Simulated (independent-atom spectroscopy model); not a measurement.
Photoelectron survey of Nb₃NiS₆

Material: Nb₃NiS₆, density 5.01 g/cm³ (from a DFT-relaxed cell). Simulated survey. Each area is atoms × Dirac-Hartree-Slater cross section × dipole angular factor (unpolarised light) × TPP-2M mean free path, with flat transmission and tabulated elemental binding energies, so there are no chemical shifts. The TPP-2M gap parameter is set to 0, which shortens the paths if the solid is an insulator. At this photon energy non-dipole terms are ignored and TPP-2M is extrapolated. Listed are full shells bound by more than 14 eV, with kinetic energy above 150 eV and area above 1 % of the strongest (a doublet is listed only if both partners pass the cuts on binding and kinetic energy, and then whole if its stronger partner passes 1 %); Auger lines and the 2s levels of N, O and F are left out, and shallow levels are bands in real solids.

Conditions: photon energy 9251.7 eV, 90° between source and analyser.

| binding energy (eV) | assignment | relative intensity |
| --- | --- | --- |
| 30.8 | Nb 4p3/2 | 1.9 |
| 32.6 | Nb 4p1/2 | 1.1 |
| 56.4 | Nb 4s | 3.0 |
| 110.8 | Ni 3s | 1.6 |
| 202.3 | Nb 3d5/2 | 1.5 |
| 205.0 | Nb 3d3/2 | 1.1 |
| 230.9 | S 2s | 8.5 |
| 360.6 | Nb 3p3/2 | 13.2 |
| 376.1 | Nb 3p1/2 | 7.5 |
| 466.6 | Nb 3s | 17.4 |
| 852.7 | Ni 2p3/2 | 3.8 |
| 870.0 | Ni 2p1/2 | 2.1 |
| 1008.6 | Ni 2s | 10.2 |
| 2371.0 | Nb 2p3/2 | 71.4 |
| 2465.0 | Nb 2p1/2 | 40.0 |
| 2472.0 | S 1s | 100.0 |
| 2698.0 | Nb 2s | 77.0 |
| 8333.0 | Ni 1s | 23.9 |
